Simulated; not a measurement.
Task: Each is relaxed and computed with PBEsol (plane waves, PAW). Which is the only metal?
A) B4C, Cm (Pearson symbol mS30)
B) B2Ru, P6/mmm (Ru on 1a, B on 2d)
C) AlBN2, chalcopyrite
D) BAs, P6_222 (B on 3d, As on 3c)

Result: B, B2Ru, P6/mmm (Ru on 1a, B on 2d). B2Ru: metal; BAs: gap 0.31 eV (indirect); B4C: gap 2.82 eV (indirect); AlBN2: gap 2.69 eV (direct). Constructed cells (a structure type filled with these elements, in neither database checked): B2Ru, P6/mmm (Ru on 1a, B on 2d). Typed or built starts, not in the databases checked: BAs, P6_222 (B on 3d, As on 3c); AlBN2, chalcopyrite. Not the usual ambient phase: BAs, P6_222 (B on 3d, As on 3c). Standing as an ambient phase not checked: B4C, Cm (Pearson symbol mS30). All cells were relaxed under the symmetry of their starts (and spin orders); stability against distortions was not tested throughout. Rows with no word on spin ran without spin polarisation. Spin–orbit coupling is left out wherever it is not named.

Potentials: the earlier of the program's two PAW sets. The files were generated under PBE; for other functionals the program regenerates the frozen cores, and for LDA and PBEsol the local potential too.
